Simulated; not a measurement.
Relaxed-ion elastic tensor of SnC (wurtzite, P6_3mc) in GPa (Voigt order), DFT-PBEsol with PAW potentials; density 6.82 g/cm³, 15.90 Å³ per atom.

```
 268  83.4  54.7   0.0   0.0   0.0
83.4   268  54.7   0.0   0.0   0.0
54.7  54.7   298   0.0   0.0   0.0
 0.0   0.0   0.0  74.8   0.0   0.0
 0.0   0.0   0.0   0.0  74.8   0.0
 0.0   0.0   0.0   0.0   0.0  92.3
```

### Question
Is the crystal mechanically stable?

### Answer
Yes: the smallest eigenvalue of C is 74.8 GPa.

### Question
Work out the Voigt, Reuss and Hill averages.

### Answer
K_V = 136, K_R = 136, K_H = 136; G_V = 91.1, G_R = 88.3, G_H = 89.7 GPa.

### Question
Give Young's modulus, Poisson's ratio, Pugh's ratio and the universal anisotropy index.

### Answer
E = 9KG/(3K + G) = 221 GPa; ν = 0.23; K/G = 1.51 (brittle by the Pugh limit of 1.75); A_U = 5G_V/G_R + K_V/K_R − 6 = 0.16.

### Question
Estimate the sound speeds and the Debye temperature.

### Answer
v_l = √((K + 4G/3)/ρ) = 6120 m/s, v_t = √(G/ρ) = 3630 m/s, mean 4020 m/s; Θ = (h/k)(3n/4πV)^(1/3) v_m = 475 K.

### Question
Solve the Christoffel equation for the three sound speeds along x, y, z.

### Answer
Eigenvalues of C_ijkl n_j n_l equal ρv² (piezoelectric stiffening left out). In km/s, slowest first: x 3.31, 3.68, 6.27; y 3.31, 3.68, 6.27; z 3.31, 3.31, 6.61.

### Question
How much does each axis shrink under pressure?

### Answer
Linear compressibilities β_i = Σ_j S_ij (j = 1 to 3): x 2.5, y 2.5, z 2.4 per TPa.

The start of the workflow was typed in or built on a structure type; neither database checked (COD, Materials Project) lists it. Its standing as an ambient phase is unchecked. The PBEsol relaxation kept the symmetry of its start; of distortions, only those at the zone centre were tested. Its formation energy is positive at this level, so the cell may be metastable or incomplete. Spin–orbit coupling is left out wherever it is not named.

Potentials: the earlier of the program's two PAW sets. The files were generated under PBE; for other functionals the program regenerates the frozen cores, and for LDA and PBEsol the local potential too.
